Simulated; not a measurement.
# How settings move the G0W0 gap of AlGaN₂ (ordering on rocksalt)

AlGaN₂, ordered on the rocksalt lattice (R-3m) with 4 atoms a cell, relaxed with r2SCAN; one-shot G0W0 without spin-orbit coupling. (Calculated; spin-unpolarised; the phase may be known or hypothetical.)

```
CELL_PARAMETERS angstrom
1.46028 0.84309 4.77069
-1.46028 0.84309 4.77069
0.00000 -1.68618 4.77069
ATOMIC_POSITIONS crystal
Al 0.00000 0.00000 0.00000
Ga 0.50000 0.50000 0.50000
N 0.25340 0.25340 0.25340
N 0.74660 0.74660 0.74660
```

Gaps are read over the mesh points alone. G0W0 values are finite-basis, finite-mesh values.
```csv
start,potentials,frequency model,mesh,empty bands,screening cutoff (eV),Kohn-Sham gap (eV),G0W0 gap (eV),rough cost
PBE,PAW,contour deformation,6×6×6,57,80,2.45,3.61,3 core-minutes
PBE,PAW,contour deformation,6×6×6,132,140,2.45,3.68,7 core-minutes
PBE,PAW,contour deformation,6×6×6,243,210,2.45,3.66,23 core-minutes
HSE06,PAW,contour deformation,6×6×6,132,140,3.83,4.28,12 core-minutes
LDA,PAW,contour deformation,6×6×6,132,140,2.26,3.68,7 core-minutes
r2SCAN,PAW,contour deformation,6×6×6,132,140,3.10,3.97,9 core-minutes
PBE,PAW,Godby-Needs pole,6×6×6,132,140,2.45,3.65,8 core-minutes
PBE,PAW,contour deformation,8×8×8,57,80,2.43,3.56,16 core-minutes
PBE,norm-conserving,contour deformation,6×6×6,132,140,2.43,3.71,27 core-minutes
```

G0W0 moves the gap on the mesh from 2.45 eV (PBE) to 3.66 eV (T to F). Renormalisation factors Z lie between 0.77 and 0.83.

Raising bands and cutoff together moves the gap by +0.07 eV (80 to 140 eV), then -0.02 eV (140 to 210 eV); the last step is small, which bounds nothing strictly. Starting from HSE06 (3.83 eV against PBE's 2.45 eV) gives 4.28 eV, +0.60 eV from G0W0@PBE at the same screening cutoff. Starting from LDA (2.26 eV against PBE's 2.45 eV) gives 3.68 eV, 0.00 eV from G0W0@PBE at the same screening cutoff. Starting from r2SCAN (3.10 eV against PBE's 2.45 eV) gives 3.97 eV, +0.29 eV from G0W0@PBE at the same screening cutoff. The Godby-Needs plasmon pole differs from contour deformation by -0.03 eV. An 8×8×8 mesh in place of 6×6×6 changes the opening over PBE by -0.04 eV (the gap on the mesh by -0.05 eV). Norm-conserving potentials (wave cutoff 1240 eV against 420 eV) shift the quasiparticle gap by +0.03 eV and the PBE gap by -0.02 eV. r2SCAN runs take a wave cutoff of 500 eV.

With a shallow d shell on the cation, G0W0 converges slowly in bands and cutoff, so these values are in doubt.

Hardware for the timed runs behind this: 2 threads of Arm Neoverse V1. The hosts were shared, and the program was a development build.
